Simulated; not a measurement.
Simulated powder pattern, Mo Kα, λ = 0.71073 Å (kinematic, ideal powder, no thermal factors, no anomalous dispersion; the 30 strongest lines at most, above 1 %, up to 2θ = 45°):

```tsv
2θ (°)	I/Imax (%)
10.97	9.6
13.79	8.7
17.46	3.0
17.85	100
19.19	41
19.64	76
19.82	3.1
22.47	51
26.86	1.6
27.72	1.9
29.71	21
30.19	1.0
30.32	20
31.60	17
33.34	14
33.83	14
34.64	6.4
34.78	12
38.26	9.0
38.75	8.6
38.94	4.2
39.90	7.7
40.02	15
42.21	6.2
```

The pattern belongs to a structure relaxed with r²SCAN (plane waves, PAW).

Pick the material that matches.
A. SiC, zinc blende
B. TiSi2, Fddd (Si on 16f, Ti on 8a)
C. SiC, wurtzite
D. TiAl3, I4/mmm (Al on 2b, Al on 4d, Ti on 2a)

B, TiSi2, Fddd (Si on 16f, Ti on 8a)

Give the lattice parameters.

a = 4.775 Å, b = 8.226 Å, c = 8.530 Å.

The cell was relaxed with r²SCAN under the symmetry of its start; of distortions, only those at the zone centre were tested. No spin polarisation was allowed.

Potentials: the later of the program's two PAW sets.
